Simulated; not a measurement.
CdGaNO in space group P3m1 (No. 156; Ga on 1b, Cd on 1c, O on 1b, N on 1c) at seven volumes, the unnamed program at the r²SCAN level (PAW), shape and atoms relaxed at each. One row is withheld.

| V (Å³/atom) | P (GPa) | gap on the k-mesh (eV) |
|---|---|---|
| 12.131 | 16.66 | 1.13 |
| 12.531 | 10.19 | 1.04 |
| 12.931 | ? | ? |
| 13.331 | 0.00 | 0.87 |
| 13.731 | -3.98 | 0.78 |
| 14.131 | -7.35 | 0.68 |
| 14.531 | -10.21 | 0.59 |

### Question
Fit the shown pressures and predict the withheld one.

### Answer
Third-order Birch–Murnaghan: P = (3/2)B₀(x^(7/2) − x^(5/2))[1 + (3/4)(B′ − 4)(x − 1)] with x = (V₀/V)^(2/3). Least squares on the six rows gives V₀ = 13.331 Å³/atom, B₀ = 143.4 GPa, B′ = 4.42. At V = 12.931, x = 1.0205 and P = 4.67 GPa. The run itself gave 4.68 GPa.

### Question
Do the same for the gap.

### Answer
A parabola in y = ln(V/V₀) gives E_g = 0.87 + (-3.0)y + (-3)y² eV; at y = -0.0305 that is 0.96 eV. The run gave 0.96 eV.

The start of the workflow was typed in or built on a structure type; neither database checked (COD, Materials Project) lists it. Its standing as an ambient phase is unchecked. The cell was relaxed with r²SCAN under the symmetry of its start; its stability against distortions is not shown here. Spin–orbit coupling is left out wherever it is not named.

Potentials: the earlier of the program's two PAW sets. The files were generated under PBE; for other functionals the program regenerates the frozen cores, and for LDA and PBEsol the local potential too.
